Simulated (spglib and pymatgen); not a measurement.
```cif
data_ITl
_chemical_formula_sum 'Tl1 I1'
_space_group_name_H-M_alt 'Pm-3m'
_space_group_IT_number 221
_space_group_name_Hall '-P 4 2 3'
_cell_length_a 4.23821
_cell_length_b 4.23821
_cell_length_c 4.23821
_cell_angle_alpha 90.000
_cell_angle_beta 90.000
_cell_angle_gamma 90.000
loop_
_atom_site_label
_atom_site_type_symbol
_atom_site_symmetry_multiplicity
_atom_site_Wyckoff_symbol
_atom_site_fract_x
_atom_site_fract_y
_atom_site_fract_z
_atom_site_occupancy
Tl1 Tl 1 a 0.00000 0.00000 0.00000 1
I1 I 1 b 0.50000 0.50000 0.50000 1
```

Q: Describe the stacking of atomic layers parallel to (110) and the surface mesh of an ideal cut.

A: Surface mesh 4.238 Å × 5.994 Å, angle 90.0°, area 25.40 Å². The stacking repeats (up to a lateral shift) every 2.997 Å. Layers (atoms within 0.1 Å grouped), per mesh:

| layer | height (Å) | atoms | gap to next (Å) |
|---|---|---|---|
| 1 | 0.00 | I Tl | 3.00 |

Structure: Materials Project mp-23197, relaxed with DFT. Worked out with spglib and pymatgen to 0.01 Å.
